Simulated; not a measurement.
Here is the system:

Relaxed Cu₃N (ReO3 type, space group Pm-3m):

```
Cu3N
1.0
    3.82686     0.00000     0.00000
    0.00000     3.82686     0.00000
    0.00000     0.00000     3.82686
N Cu
1 3
Direct
  0.00000   0.00000   0.00000
  0.50000   0.00000   0.00000
  0.00000   0.00000   0.50000
  0.00000   0.50000   0.00000
```

In this cell atom 2 (Cu, nearest neighbour N at 1.913 Å; its periodic images, 3.8 Å or more away, move with it) is moved by u·(1.000, 0.000, 0.000) + v·(0.000, 0.000, 1.000); the rest is frozen.

All values below come from PBE (plane waves to 420 eV, PAW, scalar-relativistic). k mesh 7×7×7 (Γ-centred), Fermi-Dirac smearing 0.05 eV. Energies are smeared free energies. Cu3N is run without spin polarisation. Cu3N was relaxed with its symmetry unable to fall. ΔE is measured from the undisplaced structure. Axes are in Å.

The scan covers u from -0.290 to 0.290 Å in 5 points and v from -0.290 to 0.290 Å in 5 points.

**Question.** In which direction of the plane is the atom held most weakly?

**Answer.** Along v.

**Question.** What are the two principal curvatures of the energy at the centre?

**Answer.** 1.9 and 19.2 eV/Å².

(A displaced cell: forces are minus the slopes of the energy, force constants its curvatures, and phonons follow from these.)
